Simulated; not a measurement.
ScAl3N4 in space group P-6m2 (No. 187; Pearson symbol hP8) under volume change, plane-wave PAW r²SCAN, shape and atoms relaxed at each volume.

```json
[
 {"V (Å³/atom)": "9.748", "E − E(relaxed) (meV/atom)": "64.2", "P (GPa)": "23.08", "gap on the k-mesh (eV)": "3.04"},
 {"V (Å³/atom)": "10.069", "E − E(relaxed) (meV/atom)": "27.1", "P (GPa)": "14.20", "gap on the k-mesh (eV)": "3.05"},
 {"V (Å³/atom)": "10.391", "E − E(relaxed) (meV/atom)": "6.4", "P (GPa)": "6.57", "gap on the k-mesh (eV)": "3.06"},
 {"V (Å³/atom)": "10.712", "E − E(relaxed) (meV/atom)": "0.0", "P (GPa)": "0.00", "gap on the k-mesh (eV)": "3.07"},
 {"V (Å³/atom)": "11.033", "E − E(relaxed) (meV/atom)": "5.8", "P (GPa)": "-5.64", "gap on the k-mesh (eV)": "3.08"},
 {"V (Å³/atom)": "11.355", "E − E(relaxed) (meV/atom)": "22.1", "P (GPa)": "-10.47", "gap on the k-mesh (eV)": "3.03"},
 {"V (Å³/atom)": "11.676", "E − E(relaxed) (meV/atom)": "47.3", "P (GPa)": "-14.58", "gap on the k-mesh (eV)": "2.84"}
]
```

Q: What does a third-order Birch–Murnaghan fit give for V₀, B₀ and B′?

A: V₀ = 10.71 Å³/atom, B₀ = 202 GPa, B′ = 4.1.

The start of the workflow was typed in or built on a structure type; neither database checked (COD, Materials Project) lists it. Whether it is the stable phase at ambient conditions was not checked. The cell was relaxed with r²SCAN under the symmetry of its start; its stability against distortions is not shown here. The run is not spin-polarised.

Potentials: the earlier of the program's two PAW sets. The files were generated under PBE; for other functionals the program regenerates the frozen cores, and for LDA and PBEsol the local potential too.
